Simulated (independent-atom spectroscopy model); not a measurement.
**Angle-resolved photoemission from 9.6 nm BN on Si**

Calculated: angle-resolved photoelectron peak ratio of a uniform film on a substrate, with effective attenuation lengths from TPP-2M inelastic mean free paths (nominal band gaps) corrected for elastic scattering by the single-scattering albedo, Dirac-Hartree-Slater cross sections, magic-angle geometry in the dipole approximation. Angles are from the surface normal. Film BN (1.9 g/cm³) on Si (2.33 g/cm³), photon energy 1486.7 eV, peaks N 1s (film) and Si 2s (substrate).

Attenuation lengths: 2.89 nm for the film peak in the film, 3.44 nm for the substrate peak in the film and 2.75 nm in the substrate.

The ratio is R = R∞·[1 − exp(−d/(L_f cos θ))]/exp(−d/(L_s cos θ)), with L_f and L_s the first two lengths and R∞ = 1.822 the ratio of the bulk signals, which holds the third.

| emission angle (°) | film/substrate ratio |
| --- | --- |
| 0 | 28.6 |
| 10 | 29.9 |
| 20 | 34.5 |
| 30 | 44.7 |
| 40 | 68.7 |
| 45 | 93.4 |
| 50 | 139 |
| 55 | 236 |
